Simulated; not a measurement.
MoPt:
```
CELL_PARAMETERS angstrom
      0.00000     2.59101     2.59101
      2.59101     0.00000     2.59101
      2.59101     2.59101     0.00000
ATOMIC_POSITIONS crystal
  Pt 0.00000 0.00000 0.00000
  Mo 0.50000 0.50000 0.50000
```

Relaxed with PBEsol. Special points in fractions of this cell's reciprocal vectors: Γ (0.000, 0.000, 0.000); X (0.500, 0.000, 0.500); U (0.625, 0.250, 0.625); K (0.375, 0.375, 0.750); L (0.500, 0.500, 0.500); W (0.500, 0.250, 0.750).

Task: List the band energies nearest the Fermi level at these points for DFT-PBEsol with spin–orbit coupling with PAW potentials.

Result: In eV from the Fermi level; about four levels below and three above (degenerate sets whole), none deeper than 8.9 eV; points with the same levels are listed once.

```json
[
 {"k": "Γ", "below": "-5.46 -5.46 -5.46 -5.46 -5.15 -5.15", "above": "1.32 1.32 1.32 1.32"},
 {"k": "X", "below": "-2.56 -2.56 -1.07 -1.07", "above": "0.44 0.44 0.55 0.55"},
 {"k": "U", "below": "-3.05 -3.05 -0.73 -0.73", "above": "0.04 0.04 0.38 0.38"},
 {"k": "L", "below": "-1.49 -1.49 -0.07 -0.07", "above": "0.04 0.04 1.94 1.94"},
 {"k": "W", "below": "-2.78 -2.78 -1.36 -1.36", "above": "0.09 0.09 0.19 0.19"}
]
```

Space group Fm-3m (rock salt). The start of the workflow was typed in or built on a structure type; neither database checked (COD, Materials Project) lists it. Whether it is the stable phase at ambient conditions was not checked. The cell was relaxed with PBEsol under the symmetry of its start; of distortions, only those at the zone centre were tested. The run is not spin-polarised. Its formation energy is positive at this level, so the cell may be metastable or incomplete.

Potentials: the earlier of the program's two PAW sets. The files were generated under PBE; for other functionals the program regenerates the frozen cores, and for LDA and PBEsol the local potential too.
